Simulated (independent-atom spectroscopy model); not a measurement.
**SrLiAlF₆: X-ray fluorescence**

Material: SrLiAlF₆, density 3.47 g/cm³ (from a DFT-relaxed cell). Simulated primary fluorescence of a thick homogeneous sample (Sherman equation, xraylib cascade cross sections); no secondary enhancement or detector response. Only a fixed set of main lines is modelled (Kα, Kβ; from Sc Lℓ, Lη, Lα, Lβ1-4,6,15, Lγ1-3; from Gd Mα and Mβ, which are rough), and Siegbahn partners within 80 eV are merged at their weighted mean. Lines under 1 keV or 0.3 % are left out.

Conditions: 40 keV photons, incidence 30°, take-off 60° from the surface.

```csv
energy (keV),assignment,relative intensity,depth (μm)
14.142,"Sr Kα1,2",100.0,140
15.832,"Sr Kβ1,3",19.0,160
16.085,Sr Kβ2,2.5,170
```

The depth is the 1/e sampling depth of each line in this geometry.

No peak is listed for Li, Al, F: its lines are not excited, lie outside the range or fall under the cut.
